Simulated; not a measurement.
## Reading a calculation: FrBr in the CsCl-type structure

The computed numbers are results of PBE, scalar-relativistic (no spin polarisation) in a plane-wave PAW code at 600 eV, 8×8×8 k-mesh, Gaussian smearing of 0.05 eV. The datasets are the program's generated set soft_2.

This is a trial structure made by placing the elements on a prototype's sites, so it needn't be the stable form.

The relaxed structure (symmetry read at 0.01 Å). It takes space group Pm-3m (No. 221, cubic). Conventional cell: a = 4.470 Å, b = 4.470 Å, c = 4.470 Å, α = 90.00°, β = 90.00°, γ = 90.00°. Fr (site symmetry m-3m) is surrounded by 8 Br at 3.87 Å. Br (site symmetry m-3m) has 8 Fr at 3.87 Å as nearest neighbours. (Shells end 15 % past the nearest neighbour.)

Question: Should it be a metal or an insulator?

Answer: Formal charges Fr⁺, Br⁻ balance and leave closed shells on every ion, so a band insulator is expected, and the gap is 3.72 eV.

Question: What kind of gap is it?

Answer: It is direct, 3.72 eV. Within 0.6 eV of the edges the projected states are 98 % Br 4p at the top of the valence band and 76 % Fr 7s at the bottom of the conduction band. Crossing the gap moves an electron from the anion's filled p shell to the metal's empty orbitals, as in ionic insulators.

Question: How ionic is it?

Answer: Bader charges against formal ones: Fr +0.83 (+1), Br −0.83 (−1). The cations give up 83 % of the formal charge; Bader charges stay under formal ones because the anions' density reaches into the cations' basins, though a share this high marks a strongly ionic bond.

Question: How stiff is it, in energy terms?

Answer: B0·V0 = 11.9 GPa × 44.72 Å³ = 3.31 eV/atom sets the scale: near the minimum ΔE ≈ ½ B0 V0 x², with x = V/V0 − 1, and a pressure of 0.12 GPa squeezes the volume by about 1 %. At the ends of the curve: x = −5.6 % predicts 5.2 meV/atom and the run gives 5.9; x = +9.9 % predicts 16.1 meV/atom and the run gives 13.3. The lopsidedness is anharmonic: atoms resist being pushed together more than being pulled apart.

Question: Which Debye temperature follows from the elastic moduli?

Answer: K = 11.9 GPa and G = 6.4 GPa (Hill). With a density of 5.630 g/cm³ (mean mass 151.5 u, 44.67 Å³/atom), K = 11.94 and G = 6.42 GPa from the unrounded constants, v_l = √((K + 4G/3)/ρ) = 1910 m/s and v_t = √(G/ρ) = 1070 m/s. The mean [(1/v_l³ + 2/v_t³)/3]^(−1/3) is 1190 m/s, and θ_D = (ħ/k_B)(6π²/V)^(1/3) v_m ≈ 100 K, with V the volume an atom.

All results together:

```
Volume                                                : 44.67 Å³/atom
Band gap                                              : 3.72 eV
Smallest direct gap                                   : 3.72 eV
Bader charges                                         : Fr 0.83; Br -0.83 e
Formation energy from the elements (0 K, uncorrected) : -1.70 eV/atom
Bulk modulus (Birch–Murnaghan)                        : 11.9 GPa
Pressure derivative B0′                               : 5.2
Shear modulus (Hill)                                  : 6.4 GPa
Young's modulus                                       : 16.3 GPa
Poisson's ratio                                       : 0.27
Elastically stable                                    : yes
```

Semilocal functionals underestimate band gaps, commonly by a third or more. These numbers lack spin–orbit coupling.

Wall-clock times with 2 atoms in the input, where recorded: PBE single point (8 runs), 3.8 to 19 s each; PBE elastic-constant run, 43 s. They ran on 2 threads (processor not recorded). The times give a sense of scale, and aren't a controlled comparison. The program was a development build.
